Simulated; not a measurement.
The relaxed structure here is a generated cell of TaP: the first start was made by placing the elements on the sites of a structure type, and the end was not matched to a known phase here, so it may be hypothetical.

A relaxed structure of TaP. Calculation: PBEsol (plane waves to 420 eV, PAW, scalar-relativistic).

```cif
data_P3Ta3
_chemical_formula_sum 'P3 Ta3'
_space_group_name_H-M_alt 'P 1'
_space_group_IT_number 1
_cell_length_a 11.89751
_cell_length_b 11.89751
_cell_length_c 11.89751
_cell_angle_alpha 15.967
_cell_angle_beta 15.967
_cell_angle_gamma 15.967
loop_
_space_group_symop_operation_xyz
  'x, y, z'
loop_
_atom_site_label
_atom_site_type_symbol
_atom_site_fract_x
_atom_site_fract_y
_atom_site_fract_z
_atom_site_occupancy
P1 P 0.00758 0.00758 0.00758 1
P2 P 0.22955 0.22955 0.22955 1
P3 P 0.78536 0.78536 0.78536 1
Ta1 Ta 0.07613 0.07613 0.07613 1
Ta2 Ta 0.29788 0.29788 0.29788 1
Ta3 Ta 0.85350 0.85350 0.85350 1
```

**Question.** Determine the symmetry and give the standard cell with its independent sites.

**Answer.** Space group R3m, hexagonal axes (No. 160); a = b = 3.305 Å, c = 35.231 Å, α = β = 90.00°, γ = 120.00°

| atom | site | symmetry | x | y | z |
|---|---|---|---|---|---|
| P | 3a | 3m | 0.0000 | 0.0000 | 0.9924 |
| P | 3a | 3m | 0.0000 | 0.0000 | 0.7704 |
| P | 3a | 3m | 0.0000 | 0.0000 | 0.2146 |
| Ta | 3a | 3m | 0.0000 | 0.0000 | 0.9239 |
| Ta | 3a | 3m | 0.0000 | 0.0000 | 0.7021 |
| Ta | 3a | 3m | 0.0000 | 0.0000 | 0.1465 |

**Question.** Give the shortest distances between elements (the closest pairs, up to four, under 3.6 Å).

**Answer.** P–Ta 2.40 Å; P–P 3.30 Å; Ta–Ta 3.30 Å.

| Item | Value |
|---|---|
| Volume per atom | 18.51 Å³ |
| Band gap | no gap (metallic) |
| Density of states at the Fermi level | about 0.64 states/eV/atom (0.05 eV Fermi–Dirac broadening, 16×16×16 k-mesh) |

No spin polarisation in the result.

The run could not lower the symmetry of its start; a shaken copy of this end point relaxes with PBEsol to P-6m2 (No. 187), 0.89 eV/atom lower.
